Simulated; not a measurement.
**Computed properties of SiS2**

SiS2:
```xyz
6
Lattice="-2.7773 2.7773 4.3481 2.7773 -2.7773 4.3481 2.7773 2.7773 -4.3481" Properties=species:S:1:pos:R:3 pbc="T T T"
Si     0.0000     2.7773     2.1741
Si     0.0000     0.0000     0.0000
S      1.3887     1.2088    -1.0870
S      1.2088     4.1660     1.0870
S      1.3887     1.5686     3.2611
S      1.5686    -1.3887     5.4352
```

Space group I-42d (No. 122); conventional cell a = b = 5.555 Å, c = 8.696 Å, α = β = γ = 90.00°.

Method: the unnamed program at the r²SCAN level (PAW). Structure relaxed to zero pressure with the same functional. Other levels are named where they apply.

### Cell and energy

- Volume per atom: 22.36 Å³
- Density: 2.28 g/cm³
- Formation energy from the elements (no fitted shifts): -0.74 eV/atom

### Electronic structure

Band gap: 3.54 eV (indirect)
Valence-band maximum: on the S0–Γ line, 4 % of the way from S0 (k = 0.339, -0.339, 0.339 in fractions of the reciprocal vectors)
Conduction-band minimum: at Γ
Smallest direct gap on the standard path: 3.70 eV
Electron effective mass: 0.38, 0.61, 0.61 mₑ (principal values)
Hole effective mass: 0.94, 1.0, 1.6 mₑ (principal values)
HSE06 gap on the r²SCAN cell: 4.20 eV

### Mechanics

- Bulk modulus (Birch–Murnaghan fit) = 28.4 GPa
- Pressure derivative B′ = 4.1

### Charges

* **Bader charges**: Si +2.67, S -1.33 e

The first step of the workflow began from a Materials Project structure, measured or hypothetical; the Crystallography Open Database files this formula in space group No. 122, but the cells were not matched. Whether it is the stable phase at ambient conditions was not checked. The r²SCAN relaxation kept the symmetry of its start; its stability against distortions is not shown here. The references are the lowest solids computed at this level, not always the standard phases.

Potentials: the later of the program's two PAW sets.
